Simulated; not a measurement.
MgMnO$_{3}$:
```xyz
10
Lattice="2.4656 1.4235 4.5689 -2.4656 1.4235 4.5689 0.0000 -2.8470 4.5689" Properties=species:S:1:pos:R:3 pbc="T T T"
Mg     0.0000     0.0000     1.9310
Mg     0.0000     0.0000    11.7756
Mn     0.0000     0.0000     4.6883
Mn     0.0000     0.0000     9.0183
O     -1.6262    -0.1786     5.6330
O      1.6262     0.1786     8.0736
O      0.9678    -1.3190     5.6330
O     -0.9678     1.3190     8.0736
O      0.6584     1.4977     5.6330
O     -0.6584    -1.4977     8.0736
```
The run started spin-polarised and ended ferromagnetic.

Relaxed with r²SCAN.

**Question.** Map the electron localisation function on the plane through (0.141, 0.141, 0.141) spanned by u = [1, 0, 0] and v = [-1, 1, 1] in lattice vectors, from plane-wave PAW r²SCAN.

**Answer.** x is the fraction of u, y of v (the angle between them is 83°; rows are the nearest grid lines); atoms in the plane: Mg at (0.00, 0.00), Mg at (0.44, 0.72), Mn at (0.40, 0.20), Mn at (0.03, 0.52).
```
|.:=-  .-+****=:   .::.  -=:.|
|===:  :=*####*=.        .===|
|--:   .-+####*=:         .:-|
|  ...  .:::::..             |
|+++=-.                  .-=+|
|####+=.  :====:         :+*#|
|*##*+-. .==::-=:  ...   .-+*|
|+**+=:.  ==::-=:  :--:   .-+|
|......    :===-  :+**+-.  ..|
|::..       ...   -***+-...::|
|%%#*-. .:--:.    :=++=:.:=#%|
|@@@%+:.=*%%%#*:   .:::..:*%@|
|@@@#=::+#%@@%#=.    ..  :+#@|
|=++-:.:*%%%@%#+:        .:-=|
|:::.. .:+*###+-.         ..:|
|***+-...:----:..        .-+*|
|%%%%#+...:--::.        .-*%%|
|%@@%%+..-+***=:.        -*%%|
|%%%%#=.:*%@@@#+: ....   .=#%|
|-++=-..:+#%@%#=..:===-.   .-|
|  .... .-+*##+-..-+*+=:     |
|-:.     ......  :=+**+:  :--|
|==-.  ..::::..  .-=++=  :===|
|.:=-  .-+****=:   .::.  -=:.|
```
Scale: ten equal steps from 0.007 (start of ' ') to 0.903 (end of '@'), in the order ' .:-=+*#%@'; x runs from 0.000 to 1.00, y from 0.000 (bottom) to 1.00 (top).

The density is the valence pseudo-density with augmentation charge, so density and ELF within about 1 Å of a nucleus are not all-electron values.

Space group R-3. The first step of the workflow began from a Materials Project structure, measured or hypothetical; the Crystallography Open Database copy checked does not list it. Its standing as an ambient phase is unchecked. The cell was relaxed with r²SCAN under the symmetry of its start; whether a distortion lowers the energy is not shown. The final state is ferromagnetic, chosen from 4 collinear starts compared on coarse meshes (ties went to the first, and starts can fall back to one state), not a proven ground state: two antiferromagnetic starts ended marginally lower in energy on those meshes. Other orbital occupations within this spin state were not tried. No Hubbard U is applied.

Potentials: the later of the program's two PAW sets.
